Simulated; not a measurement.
SiO₂ (P4_12_12), relaxed with PBE (plane waves, PAW): a = 5.0821 Å, b = 5.0821 Å, c = 7.0964 Å, α = 90.00°, β = 90.00°, γ = 90.00°.

| Item | Value |
|---|---|
| gap (eV) | 5.52 |
| ΔH_f (eV/atom) | -2.77 |
| B₀ by P(V) fit (GPa) | 15.7 |
| electron conductivity mass (mₑ) | 0.54 |

The same phase is relaxed and computed with r²SCAN in the same code. What are the cell and these values now?

a = 4.983 Å, b = 4.983 Å, c = 6.921 Å, α = 90.00°, β = 90.00°, γ = 90.00°.

- gap (eV): 6.35
- ΔH_f (eV/atom): -2.98
- B₀ by P(V) fit (GPa): 15.0
- electron conductivity mass (mₑ): 0.53

All cells were relaxed under the symmetry of their starts (and spin orders); stability against distortions was not tested throughout.

Potentials: the earlier of the program's two PAW sets.

The program is a plane-wave DFT code.

Formation energies count from the lowest solids of the elements computed at the same level, not from gases.
